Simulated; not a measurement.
# How far is this K₂Li₂C from the hull?

Method: DFT PBE, scalar-relativistic, plane waves, PAW. All cells share a 420 eV cutoff and Γ-centred k meshes spaced at most about 0.3 Å⁻¹ (about 0.25 or finer for metals, 2π included). Spin is collinear in cells that carry moments; the others ran without spin or lost their moments.

Formation energies are uncorrected and refer to the elements' standard structures at the same level.

These are static total energies at zero pressure. The reference form of C is held partly by dispersion forces, which this level lacks. Another magnetic order may lie lower.

The competitors are the elements and 6 reference phases of this chemical system (from databases or known types: K3Li, KC, KC8, LiC, LiC12, LiC6), relaxed at the same level; some compounds that the Crystallography Open Database lists (KC10) aren't among them, so the margin is a lower bound.

The candidate was reached from: YSi2Pt2 type (I4/mmm).

```cif
data_structure
_symmetry_space_group_name_H-M 'I4/mmm'
_symmetry_Int_Tables_number 139
_cell_length_a 6.3829
_cell_length_b 6.3829
_cell_length_c 7.1053
_cell_angle_alpha 90.000
_cell_angle_beta 90.000
_cell_angle_gamma 90.000
_cell_volume 289.48
loop_
_atom_site_label
_atom_site_type_symbol
_atom_site_symmetry_multiplicity
_atom_site_Wyckoff_symbol
_atom_site_fract_x
_atom_site_fract_y
_atom_site_fract_z
_atom_site_occupancy
K1 K 4 d 0.00000 0.50000 0.25000 1
Li1 Li 4 e 0.00000 0.00000 0.28216 1
C1 C 2 a 0.00000 0.00000 0.00000 1
```

**Question.** Is it stable, and against what?

**Answer.** Not stable. Its formation energy is 0.925 eV/atom. The lowest competing mixture at this composition is this:

```csv
phase,space group,source,share of atoms,ΔE_f (eV/atom)
K,-,element,0.3750,-0.0013
Li,-,element,0.4000,-0.0036
KC8,Fddd (No. 70),Materials Project,0.2250,-0.032
```

The lowest database cells of K (-0.0013) and Li (-0.0036) lie slightly below the reference, hence the non-zero entries.

The mixture lies at -0.009 eV/atom, and the candidate lies at least 0.93 eV/atom above it. The candidate matches no cell in the subsets of the Crystallography Open Database and the Materials Project at hand. A phase this far over the hull is unlikely to be made. It carries parallel moments up to 0.3 μB.
